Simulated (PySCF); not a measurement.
## C3H9BN2 (SMILES CB1NCCN1): properties at several levels of theory

**Molecular properties.** Dipole moment: 0.77 D (PBE/def2-TZVP, PySCF) [1]. Dipole moment: 0.74 D (ωB97X/def2-TZVP, PySCF) [1]. Highest occupied level: -4.71 eV (PBE/def2-TZVP, PySCF) [1]. Highest occupied level: -8.42 eV (ωB97X/def2-TZVP, PySCF) [1]. Mean static polarisability: 65.7 bohr³ (PBE/def2-TZVP, PySCF) [1]. Mean static polarisability: 62.2 bohr³ (ωB97X/def2-TZVP, PySCF) [1]. Orbital gap: 4.89 eV (PBE/def2-TZVP, PySCF) [1]. Orbital gap: 11.29 eV (ωB97X/def2-TZVP, PySCF) [1].

[1] gas phase, geometry B3LYP-D3(BJ)/def2-SVP.

Levels differ between rows, so values are not all on one footing.
